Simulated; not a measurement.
Bi₂Te₃, one structure, two calculations

Cell: a Materials Project structure (computed, not necessarily an observed phase), atoms as given.

```
CELL_PARAMETERS angstrom
2.20907 1.27540 10.75243
-2.20907 1.27540 10.75243
0.00000 -2.55081 10.75243
ATOMIC_POSITIONS crystal
Bi 0.60317 0.60317 0.60317
Bi 0.39683 0.39683 0.39683
Te 0.78319 0.78319 0.78319
Te 0.00000 0.00000 0.00000
Te 0.21681 0.21681 0.21681
```

Atom numbers follow the list; atoms alike are taken as one site, whose name carries the number of the first.

First run. Computed with an electronic-structure code: DFT, PBE, plane waves and PAW, scalar-relativistic, 420 eV cutoff, Γ-centred 9×9×9 k-points, Fermi–Dirac smearing 0.01 eV.

| site | atom | V_zz (10²¹ V/m²) | η |
| --- | --- | --- | --- |
| Bi | 1 | 1.56 | 0.00 |
| Te3 | 3 | -4.70 | 0.00 |
| Te4 | 4 | 10.07 | 0.00 |

Second run. The same atoms and settings, except that the functional is r2SCAN and the cutoff is 500 eV.

(1) Given the first result, estimate the second.

Answers

(1) 

| site | atom | V_zz | η | change of V_zz |
| --- | --- | --- | --- | --- |
| Bi | 1 | 2.15 | 0.00 | +0.59 |
| Te3 | 3 | -5.64 | 0.00 | -0.94 |
| Te4 | 4 | 10.13 | 0.00 | +0.06 |

The largest change of V_zz is on Te3, from -4.70 to -5.64. In per cent, |V_zz| changes by +38 on Bi, +1 to +20 on Te (all sites that start above 0.5).

Spin–orbit coupling is left out, which by the program's warning shifts gradients at and beside heavy atoms such as Bi by some per cent, and by up to a factor of two.

Cost: of two timed runs behind this (inputs of 5 atoms), the shorter took 1.7 min of wall time and the longer 3.7 min, on one thread of Arm Neoverse N1. Launch command: `dft run input.yaml --threads 1 --pin off --max-ram 3072MiB --backend cpu --events-out ev --progress --plain --runs-dir out`. The hosts were shared, so the times are rough. The program was a development build.
